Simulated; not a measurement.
**How far is this RhPb from the hull?**

All numbers below come from DFT PBE, scalar-relativistic, plane waves, PAW. All cells share a 420 eV cutoff and Γ-centred k meshes spaced at most about 0.3 Å⁻¹ (about 0.25 or finer for metals, 2π included). No spin polarisation.

The zero of energy is the elements' standard structures at the same level; no fitted shifts are applied.

Temperature and zero-point effects are left out. Spin–orbit coupling, which can matter for Pb, is left out.

The competitors are the elements and 4 reference phases of this chemical system (from databases or known types: Rh3Pb, Rh4Pb5, RhPb, RhPb2), relaxed at the same level; other known phases may be missing.

The candidate was reached from: close-packed layers stacked AB.

Space group P-6m2 (No. 187). a = 3.410 Å, b = 3.410 Å, c = 4.019 Å, α = 90.00°, β = 90.00°, γ = 120.00°
| atom | site | symmetry | x | y | z |
| --- | --- | --- | --- | --- | --- |
| Rh | 1a | -6m2 | 0.0000 | 0.0000 | 0.0000 |
| Pb | 1d | -6m2 | 0.3333 | 0.6667 | 0.5000 |

**Question.** Is it stable, and against what?

**Answer.** Not the lowest form: another structure of the same formula lies lower. Its formation energy is 0.130 eV/atom. The lowest competing phase at this composition is this:

```tsv
phase	space group	source	share of atoms	ΔE_f (eV/atom)
RhPb	P6/mmm (No. 191)	COD	1.0000	-0.069
```

The candidate lies 199 meV/atom above this phase. The candidate matches no cell in the subsets of the Crystallography Open Database and the Materials Project at hand. It is metastable at best. Whether it is a true minimum wasn't tested by phonons. It has the tungsten carbide type.
